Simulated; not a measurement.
Problem. CoCl2 in space group R-3m (No. 166; Co on 3a, Cl on 6c) is relaxed with r²SCAN in a plane-wave PAW code. What lattice parameters of the conventional cell result?

Solution. a = 3.549 Å, c = 17.958 Å.

Problem. Give the free coordinates with the occupied sites.

Solution. In one choice of origin and axes:

```
atom  site  symmetry       x       y       z
----  ----  --------  ------  ------  ------
Co      3a       -3m  0.0000  0.0000  0.0000
Cl      6c        3m  0.0000  0.0000  0.2598
```

Problem. Is it a metal or does it have a gap at this level?

Solution. A gap of 1.55 eV, indirect.

The first step of the workflow began from a Materials Project structure, measured or hypothetical; the Crystallography Open Database files this formula in space group No. 166, but the cells were not matched. Whether it is the stable phase at ambient conditions was not checked. The cell was relaxed with r²SCAN under the symmetry of its start; whether a distortion lowers the energy is not shown. Magnetic state: ferromagnetic, the only order run, not a proven ground state. The cell computed holds one magnetic atom, so no antiferromagnetic order was within reach. Other orbital occupations within this spin state were not tried. No Hubbard U is applied. A crystal of weakly bound layers computed without a dispersion correction: the cell and the soft elastic constants depend strongly on that.

Potentials: the later of the program's two PAW sets.
